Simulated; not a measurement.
The relaxed structure here is a generated cell of Pd: the first start was made by a random draw of sites in a space group, and the end was not matched to a known phase here, so it may be hypothetical. Known forms of Pd include space group No. 225.

A relaxed structure of Pd. Space group P6/mmm (No. 191), AFLOW prototype A_hP1_191_a (A_f, as in Sn). Method: PBEsol (plane waves to 420 eV, PAW, scalar-relativistic).

```xyz
1
Lattice="2.6467 0.0000 0.0000 -1.3233 2.2921 0.0000 0.0000 0.0000 2.5931" Properties=species:S:1:pos:R:3 pbc="T T T"
Pd     0.0000     0.0000     1.2966
```

```yaml
volume_per_atom: 15.73 Å³
density: 11.23 g/cm³
band_gap: zero (metallic)
Density of states at the Fermi level: about 1.1 states/eV/atom (0.05 eV Fermi–Dirac broadening, 20×20×18 k-mesh)
shortest_distances: Pd–Pd 2.59 Å
k-mesh: 20×20×18
```

No spin polarisation in the result.

The run could not lower the symmetry of its start; a shaken copy of this end point relaxes with PBEsol to P6₃/mmc (No. 194), 0.26 eV/atom lower.
